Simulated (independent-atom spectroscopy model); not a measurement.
**TbGe₂Ir₂: ion backscattering**

Material: TbGe₂Ir₂, density 12.862 g/cm³ (from a DFT-relaxed cell). Simulated ion backscattering from a thin film (Rutherford cross sections with L'Ecuyer screening, mean atomic weights, no energy loss or resonances); ideal resolution, and atoms about as light as the ion give no peak.

Conditions: 0.3 MeV ¹H ions, scattering angle 120°.

```
energy (keV)  assignment  relative intensity  kinematic factor  cross section (b/sr)
       287.8          Ge                17.9            0.9592                  25.8
       294.3          Tb                36.0            0.9812                   104
       295.3          Ir               100.0            0.9844                   144
```
